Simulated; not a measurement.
Unnamed-code input:

Unnamed-code input:
```yaml
crystal:
  lattice:
    - [1.0152934873, 0.1241260042, -6.881397644]
    - [0.7729858239, -6.3227482101, 0.0]
    - [-6.3046180679, 0.0, 0.0]
  atoms:
    - { symbol: W, position: [0.231745968, 0.5942979935, 0.9472922002] }
    - { symbol: W, position: [0.768254032, 0.4057020065, 0.0527077998] }
    - { symbol: N, position: [0.0, 0.5, 0.0] }
    - { symbol: Cl, position: [0.7760185814, 0.6141323265, 0.3739599017] }
    - { symbol: Cl, position: [0.2239814186, 0.3858676735, 0.6260400983] }
    - { symbol: Cl, position: [0.4106859409, 0.307092485, 0.1117002955] }
    - { symbol: Cl, position: [0.5893140591, 0.692907515, 0.8882997045] }
    - { symbol: Cl, position: [0.69028225, 0.2073647808, 0.7251815565] }
    - { symbol: Cl, position: [0.30971775, 0.7926352192, 0.2748184435] }
    - { symbol: Cl, position: [0.8730298942, 0.1200178613, 0.2169711618] }
    - { symbol: Cl, position: [0.1269701058, 0.8799821387, 0.7830288382] }
    # started spin-polarised from site moments (not listed); ended ferromagnetic
kpoints:
  mp_grid: { grid: [4, 5, 5] }
  band_path:
    path:
      - [[0.0, 0.0, 0.0], [0.5, 0.0, 0.0]]  # Γ-X
      - [[0.0, 0.5, 0.0], [0.0, 0.0, 0.0], [0.0, 0.0, 0.5]]  # Y-Γ-Z
      - [[-0.5, -0.5, 0.5], [0.0, 0.0, 0.0], [0.0, -0.5, 0.5]]  # R_2-Γ-T_2
      - [[-0.5, 0.0, 0.5], [0.0, 0.0, 0.0], [0.5, -0.5, 0.0]]  # U_2-Γ-V_2
      - [VBM, CBM]
    npoints: 16
hamiltonian:
  xc: r2scan
  dispersion: d4
  pseudopotentials: { kind: paw }
magnetization: { spin_polarized: true }
scf:
  n_extra_bands: 23
  convergence: { dr2_threshold: 0.0000000001 }
  occupations: { method: gaussian, width: 0.02 }
checkpoint: { write: static.run }
output:
  forces: true
  stress: true
  eigenvalues: true
  cutoff_correction: 700 eV
  dos:
    e_range: [-15.0, 12.0]
    de: 0.05
    nscf_kmesh: { grid: [6, 7, 7] }
    projected: { site_lists: { cell: [Cl, N, W] } }
```

Output (shortened):

```
Pseudopotentials: kind: paw
Pseudopotential: W, paw, valence charge 14
Pseudopotential: N, paw, valence charge 5
Pseudopotential: Cl, paw, valence charge 7
Functional definition: r2SCAN
Crystal: 11 atoms, lattice volume = 274.310 Å³
Basis set: ecut = 500 eV, 6969 PW (Γ), exchange–correlation on 216×192×192 points (64 copies of the dense FFT grid, shifted against one another)
Bands: 68, of which v1, the nominal top of the filled ones, is band 45 counted from 1 (44 counted from 0)
Symmetry: 2 space group operations
Space group: P-1 (ITA 2), of the structure as read, at distance tolerance 6.5e-5 Å
k-points: 51 of 100
PAW frozen core: W, regenerated for the run's functional
PAW frozen core: N, regenerated for the run's functional
PAW frozen core: Cl, regenerated for the run's functional
Initial density: superposition of atomic densities (chi_scale 0.1, normalization cell, long waves kept (reshape's long-wave potential 0.06 eV rms))
Initial wavefunctions: pseudopotential atomic-orbital guess
Eigensolver: davidson
Functional: x = r2scan, c = r2scan; τ floored in thin density (d = 2e-4 eV/Å³)
SCF iter   1: F=—  HF=-29852.764318 eV  |F-HF|=—  |Δ(HF+E_count)|=         —  Δρ=2.01e-2 (↑2.01e-2 ↓1.88e-2)  dr2=5.02e0  dr2_τ=1.24e-1  dr2_m=6.09e-2  M=0.999 μB ∫|m|=1.236 μB  β_m=1.00  ethr=3.10e-3  ⟨swp⟩=6.3  Hψ=30550  notcnv=0  defer=889
Mixer restart at iter 1: flushing history
all-band conjugate gradients solve this SCF's bands
preconditioner: auto → Resta (q_TF=auto, 2.262 Å⁻¹)
spin=Collinear: Resta preconditioning applied to the charge; magnetization (m = ρ↑ − ρ↓) channel mixes plain (no charge-response kernel on spin).
SCF iter   2: F=—  HF=-29855.850172 eV  |F-HF|=—  |Δ(HF+E_count)|=    3.09e0  Δρ=1.35e-2 (↑1.35e-2 ↓1.32e-2)  dr2=1.98e0  dr2_τ=8.68e-3  dr2_m=5.97e-3  M=1.000 μB ∫|m|=1.305 μB  β_m=1.00  ethr=3.10e-3  ⟨swp⟩=2.0  Hψ=12414  notcnv=0  defer=1674  κ⁻¹=1.0e0(r=1)
SCF iter   3: F=—  HF=-29858.826993 eV  |F-HF|=—  |Δ(HF+E_count)|=    2.98e0  Δρ=7.12e-3 (↑6.78e-3 ↓7.12e-3)  dr2=4.54e-1  dr2_τ=3.74e-3  dr2_m=9.05e-4  M=1.000 μB ∫|m|=1.358 μB  β_m=1.00  ethr=2.23e-3  ⟨swp⟩=2.5  Hψ=11748  notcnv=0  defer=1760  κ⁻¹=5.8e-2(r=2)
SCF iter   4: F=—  HF=-29859.624938 eV  |F-HF|=—  |Δ(HF+E_count)|=   7.98e-1  Δρ=4.08e-3 (↑4.03e-3 ↓4.08e-3)  dr2=1.61e-1  dr2_τ=1.31e-3  dr2_m=1.93e-4  M=1.000 μB ∫|m|=1.372 μB  β_m=1.00  ethr=5.10e-4  ⟨swp⟩=2.9  Hψ=11562  notcnv=0  defer=1761  κ⁻¹=1.7e-2(r=3)
SCF iter   5: F=—  HF=-29859.842515 eV  |F-HF|=—  |Δ(HF+E_count)|=         —  Δρ=1.28e-3 (↑1.25e-3 ↓1.28e-3)  dr2=8.26e-3  dr2_τ=2.11e-4  dr2_m=3.02e-4  M=1.000 μB ∫|m|=1.429 μB  β_m=1.00  ethr=1.81e-4  ⟨swp⟩=3.0  Hψ=12816  notcnv=0  defer=1762
Mixer restart at iter 5: flushing history
SCF iter   6: F=—  HF=-29859.846000 eV  |F-HF|=—  |Δ(HF+E_count)|=   3.49e-3  Δρ=8.91e-4 (↑8.91e-4 ↓8.85e-4)  dr2=4.45e-3  dr2_τ=1.05e-4  dr2_m=5.05e-5  M=1.000 μB ∫|m|=1.446 μB  β_m=1.00  ethr=9.28e-6  ⟨swp⟩=2.0  Hψ=8243  notcnv=0  defer=1762  κ⁻¹=1.0e0(r=1)
SCF iter   7: F=—  HF=-29859.850336 eV  |F-HF|=—  |Δ(HF+E_count)|=   4.34e-3  Δρ=2.31e-4 (↑1.86e-4 ↓2.31e-4)  dr2=3.03e-4  dr2_τ=7.13e-6  dr2_m=3.66e-5  M=1.000 μB ∫|m|=1.465 μB  β_m=1.00  ethr=5.00e-6  ⟨swp⟩=2.0  Hψ=11965  notcnv=0  defer=1763  κ⁻¹=1.6e-2(r=2)
SCF iter   8: F=—  HF=-29859.850737 eV  |F-HF|=—  |Δ(HF+E_count)|=   4.01e-4  Δρ=1.35e-4 (↑1.00e-4 ↓1.35e-4)  dr2=9.95e-5  dr2_τ=2.50e-6  dr2_m=1.35e-5  M=1.000 μB ∫|m|=1.451 μB  β_m=1.00  ethr=3.40e-7  ⟨swp⟩=2.0  Hψ=10197  notcnv=0  defer=1763  κ⁻¹=5.7e-3(r=3)
SCF iter  19: F=-29859.850833 eV  HF=-29859.850833 eV  |F-HF|=5.09e-11  |Δ(HF+E_count)|=  2.55e-11  Δρ=1.43e-7 (↑7.54e-8 ↓1.43e-7)  dr2=6.49e-11  dr2_τ=3.97e-12  dr2_m=1.95e-11  M=1.000 μB ∫|m|=1.444 μB  ethr=1.00e-12  ⟨swp⟩=13.7  Hψ=44859  notcnv=0
SCF 1 converged in 19 iterations: F = -29859.850833 eV  dr2 = 6.49e-11
Stability not checked (another_mixer)
NSCF: frozen V_eff on 112 k-points
NSCF: frozen V_eff on 112 k-points
NSCF: frozen V_eff on 112 k-points
NSCF: frozen V_eff on 112 k-points
NSCF: frozen V_eff on 112 k-points
NSCF: frozen V_eff on 112 k-points
NSCF: frozen V_eff on 112 k-points
NSCF: frozen V_eff on 57 k-points
NSCF: frozen V_eff on 20 k-points
NSCF: frozen V_eff on 16 k-points
NSCF: frozen V_eff on 8 k-points
NSCF: frozen V_eff on 133 k-points
NSCF: frozen V_eff on 148 k-points
SCF converged after 19 iterations
Magnetization: 1.0000 μB (45.0000 up, 44.0000 down)
Absolute magnetization: 1.4435 μB (∫|ρ↑−ρ↓|, with the PAW one-centre terms)
Spin contamination: 0.0183 ħ² per cell (⟨S²⟩ above its minimum at these occupations)
Per-site moments (μB) at R_I (Å): [(0.20248100460112978, 0.7465463711266296), (0.20248100460113003, 0.74654637112663), (-0.09467100654697957, 0.7465463711266296), (-0.012834560424868378, 0.9391220077652522), (-0.012834560424868293, 0.9391220077652522), (0.013364762375258975, 1.0150033691304219), (0.013364762375258908, 1.0150033691304219), (-0.012366968654138649, 0.9401197563087754), (-0.012366968654138744, 0.9401197563087756), (0.04871372381919562, 0.93633059856977), (0.048713723819195656, 0.9363305985697694)]
Free energy (F): -29859.850833 eV
Harris-Foulkes:  -29859.850833 eV  (|F-HF|=5.09e-11)
Internal energy: -29859.850833 eV  (E = F + TS)
E sigma→0 (E₀):  -29859.850833 eV
Estimated correction to a cutoff of 700 eV: -0.015064 eV
Fermi energy:    4.109252 eV
--- Per-component energies (eV) ---
  E_band       = -949.528795
  E_kinetic    = 2305.554201
  E_local      = -6499.742450  (includes V_loc(G=0)·N_el)
  E_nonlocal   = 273.205912
  E_hartree    = 2399.266129
  E_xc         = -1382.643055
  E_vxc        = -1670.271723  (∫ρ·V_xc dr)
  E_paw        = -22644.700836  (= ΣΔE_a)
  E_vpaw       = -244.744349  (= ΣTr[D̂ρ^β])
  E_aug_tail   = 0.000222  (compensation charges beyond the density's cutoff)
  E_vtau       = 87.936798  (kinetic-family band-sum trace: ∫τ·v_τ [+ j·A + Jᵃ·Aᵃ] dr)
  E_ewald      = -4307.539567
  E_disp       = -0.954673  (pairwise vdW)
  E_core_change = -2.296717  (= ΣΔE_core)
  E_smearing   =  0.000000  (= −TS)
  E_closure    =  0.000000  (closes the sum)
  Σ components = -29859.850833   (vs F -29859.850833, Δ=0.00e0)
  [band-id]    e_kinetic+e_local+e_nonlocal+2·e_hartree+e_vxc+e_vpaw+e_augmentation_tail+e_vtau = -949.529131   (vs E_band -949.528795, Δ=-3.36e-4)
--- Forces (eV/Å), atoms counted from 1 ---
  atom   1  W     -0.00109376    -0.00025983    -0.00137483
  atom   2  W      0.00109376     0.00025983     0.00137483
  atom   3  N      0.00000000     0.00000000     0.00000000
  atom   4  Cl    -0.00070072    -0.00037709    -0.00022079
  atom   5  Cl     0.00070072     0.00037709     0.00022079
  atom   6  Cl     0.00009211     0.00020569     0.00060483
  atom   7  Cl    -0.00009211    -0.00020569    -0.00060483
  atom   8  Cl     0.00046539     0.00020439    -0.00129701
  atom   9  Cl    -0.00046539    -0.00020439     0.00129701
  atom  10  Cl    -0.00095899     0.00019323    -0.00035922
  atom  11  Cl     0.00095899    -0.00019323     0.00035922
  max |Σ_I F_I| component: 0.00e0 eV/Å
--- Stress (GPa, compression-positive) ---
        0.004184      -0.002150      -0.001013
       -0.002159       0.001168      -0.000859
       -0.001006      -0.000856       0.000442
  P = ⅓ Tr σ = 0.0019 GPa (0.019 kbar)
  The stress holds the Pulay correction. Without it, at fixed plane waves, as pw.x and ABINIT print it: P = -0.0234 GPa
  The stress includes an estimate of the error left by incomplete SCF convergence (largest component 0.0000 GPa).
--- Band table (eV; the first three rows and the last of 102) ---
  k-point 0 ↑: bands = ["-73.7949", "-73.7945", "-37.4964", "-37.4460", "-37.4278", "-37.4227", "-37.3773", "-37.3756", "-12.9010", "-12.2358", "-11.9158", "-11.8967", "-11.7887", "-11.7703", "-11.7437", "-11.6171", "-11.2513", "-2.8374", "-2.1304", "-1.8541", "-1.6774", "-1.6689", "-1.4877", "-1.2028", "-1.1963", "-1.1389", "-0.9655", "-0.7503", "-0.3720", "-0.0338", "0.1779", "0.2086", "0.3432", "0.7736", "0.9222", "1.3657", "1.5013", "1.6458", "1.7204", "1.7726", "1.8251", "1.8296", "1.9692", "2.0702", "3.8473", "4.3896", "4.6353", "4.6829", "6.5365", "6.8974", "7.8098", "7.8806", "8.0053", "9.4048", "9.9193", "11.9696", "12.0191", "12.3426", "12.7379", "12.9212", "12.9249", "13.1306", "13.4767", "13.5963", "13.8730", "13.9525", "14.1123", "14.2194"]
  k-point 1 ↑: bands = ["-73.7949", "-73.7945", "-37.4964", "-37.4460", "-37.4278", "-37.4227", "-37.3773", "-37.3756", "-12.8630", "-12.2261", "-11.9418", "-11.9027", "-11.8329", "-11.7638", "-11.7276", "-11.6266", "-11.2500", "-2.8418", "-2.0446", "-1.8920", "-1.6934", "-1.6661", "-1.4697", "-1.2684", "-1.1935", "-1.0947", "-0.9870", "-0.6769", "-0.2556", "0.0378", "0.0989", "0.2750", "0.3820", "0.7551", "0.9219", "1.2969", "1.4736", "1.5051", "1.6461", "1.7109", "1.8182", "1.8265", "1.9392", "2.0655", "3.8460", "4.4476", "4.6557", "4.7126", "6.5306", "6.8984", "7.7985", "7.8414", "8.0486", "9.4649", "10.2821", "11.6986", "12.0434", "12.1993", "12.6219", "12.8417", "13.0146", "13.2015", "13.2782", "13.6332", "13.7356", "13.9437", "14.0629", "14.3142"]
  k-point 2 ↑: bands = ["-73.7949", "-73.7945", "-37.4964", "-37.4460", "-37.4278", "-37.4227", "-37.3773", "-37.3756", "-12.7911", "-12.2207", "-11.9615", "-11.9251", "-11.9048", "-11.7676", "-11.6914", "-11.6466", "-11.2482", "-2.8504", "-1.9636", "-1.9200", "-1.7078", "-1.6895", "-1.4436", "-1.2647", "-1.2248", "-0.9493", "-0.9062", "-0.6593", "-0.1400", "-0.0407", "0.0691", "0.3774", "0.5588", "0.6974", "0.9625", "1.0250", "1.2691", "1.5349", "1.6157", "1.6650", "1.6933", "1.8422", "1.9081", "2.0036", "3.8328", "4.5238", "4.6949", "4.7616", "6.5208", "6.9107", "7.7817", "7.8549", "8.0396", "9.5302", "11.1956", "11.5558", "11.7744", "12.1147", "12.3341", "12.6549", "12.7445", "13.1584", "13.1792", "13.4969", "13.7376", "13.8832", "14.1202", "14.3176"]
  k-point 50 ↓: bands = ["-73.5363", "-73.5362", "-37.2838", "-37.2801", "-37.0077", "-36.9629", "-36.8980", "-36.8887", "-12.6009", "-12.3363", "-11.9487", "-11.8986", "-11.8241", "-11.7927", "-11.7595", "-11.6327", "-11.4673", "-2.7269", "-1.9336", "-1.8595", "-1.6853", "-1.5797", "-1.4565", "-1.2328", "-1.1547", "-0.6259", "-0.5651", "-0.2101", "-0.1275", "-0.0072", "0.1063", "0.3579", "0.5785", "0.7737", "0.8891", "1.0424", "1.1011", "1.4326", "1.4910", "1.6432", "1.8796", "1.9294", "1.9746", "2.0823", "4.5812", "4.7140", "4.8592", "5.0452", "7.0761", "7.2391", "7.3039", "7.8840", "8.1193", "9.7184", "11.3547", "11.9511", "12.0891", "12.3783", "12.5386", "12.6336", "12.8715", "13.0728", "13.4081", "13.5259", "13.7936", "13.8204", "13.9627", "14.3688"]
  band table: 68 of 68 bands, residual norms ≤ 1.0e-3 eV
```

Cost: around 50 core-minutes (rough) on shared cores.

The workflow started from a Materials Project entry (that database holds measured and hypothetical structures alike); the Crystallography Open Database copy checked does not list it. Entries of such low symmetry are often ordered models of mixed-site phases. Whether it is the stable phase at ambient conditions was not checked. The cell was relaxed with r²SCAN+D4 under the symmetry of its start; whether a distortion lowers the energy is not shown. Spin order of the final state: ferromagnetic, chosen from 2 collinear starts compared on coarse meshes (ties went to the first, and starts can fall back to one state), not a proven ground state. Other orbital occupations within this spin state were not tried. No Hubbard U is applied. Point labels follow the cell and symmetry of the run. Scalar-relativistic: spin–orbit coupling is off unless named, which matters more the heavier the elements.

Potentials: the later of the program's two PAW sets.

The unnamed code is a plane-wave DFT program.
